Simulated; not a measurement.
Relaxed hypothetical Pd (simple cubic):

```xyz
2
Lattice="5.2285 0.0000 0.0000 2.6143 2.6143 0.0000 0.0000 0.0000 2.6143" Properties=species:S:1:pos:R:3 pbc="T T T"
Pd     0.0000     0.0000     0.0000
Pd     2.6143     0.0000     0.0000
```

Two modes at M = (0.5, 0.5, 0.0) (DFPT: 84i cm⁻¹ and 185 cm⁻¹) are frozen in together at fixed cell: atom i moves by Q₁·u₁ + Q₂·u₂. The undisplaced cell, held in its symmetry, isn't the lowest point of the map. (q is in reciprocal vectors of the primitive cell; the cell shown is doubled to hold the pattern.)

```json
[
 {"atom": "Pd1", "u₁": "(0.000, 0.000, 1.000)", "u₂": "(0.000, -1.000, 0.000)"},
 {"atom": "Pd2", "u₁": "(0.000, 0.000, -1.000)", "u₂": "(0.000, 1.000, 0.000)"}
]
```

All values below come from PBE (plane waves to 420 eV, PAW, scalar-relativistic). k mesh 14×14×14 (Γ-centred), Fermi-Dirac smearing 0.05 eV. The energy includes the smearing's −TS. With partly filled bands, energies and forces of such displacements shift with the k mesh and the smearing. Pd is run without spin polarisation. Pd was placed on the given prototype; in this space group it isn't among the measured cells at hand, so it is a hypothetical phase, unless it forms under other conditions; the measured ambient cells at hand have space group No. 225. Pd was relaxed with its symmetry unable to fall. The zero of ΔE is the undisplaced structure. Axes are in Å.

Give the computed ΔE (meV/cell) at all points of the grid Q₁ = -0.594, -0.396, -0.198, 0.000, 0.198, 0.396, 0.594 by Q₂ = -0.090, -0.060, -0.030, 0.000, 0.030, 0.060, 0.090.

ΔE (meV/cell), with Q₁ across and Q₂ down:

```tsv
Q₂ \ Q₁	-0.594	-0.396	-0.198	0.000	0.198	0.396	0.594
-0.090	-400	-231	-6	115	-6	-231	-400
-0.060	-428	-275	-67	49	-67	-275	-428
-0.030	-444	-301	-102	12	-102	-301	-444
0.000	-449	-309	-113	0	-113	-309	-449
0.030	-444	-301	-102	12	-102	-301	-444
0.060	-428	-275	-67	49	-67	-275	-428
0.090	-400	-231	-6	115	-6	-231	-400
```

(For displaced atoms, the force is minus the slope of the energy, and its curvature is a force constant, which sets phonon frequencies.)
